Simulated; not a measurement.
MgF2 (rutile, P4_2/mnm) under volume change, PBE (plane waves, PAW), shape and atoms relaxed at each volume.

```
V (Å³/atom)  E − E(relaxed) (meV/atom)  P (GPa)  gap on the k-mesh (eV)
-----------  -------------------------  -------  ----------------------
10.352                            31.3    10.65                    7.48
10.693                            13.2     6.51                    7.25
11.034                             3.1     3.00                    7.04
11.376                             0.0     0.02                    6.84
11.717                             2.7    -2.49                    6.65
12.058                            10.3    -4.59                    6.48
12.399                            22.0    -6.33                    6.32
```

Question: What does a third-order Birch–Murnaghan fit give for V₀, B₀ and B′?

Answer: V₀ = 11.38 Å³/atom, B₀ = 90.3 GPa, B′ = 4.7.

Question: How does the gap respond to pressure near equilibrium?

Answer: dE_g/d ln V ≈ -6.4 eV, so dE_g/dP = −(dE_g/d ln V)/B₀ ≈ 71 meV/GPa (for the gap sampled on this mesh).

The cell was relaxed with PBE under the symmetry of its start.

Potentials: the later of the program's two PAW sets.
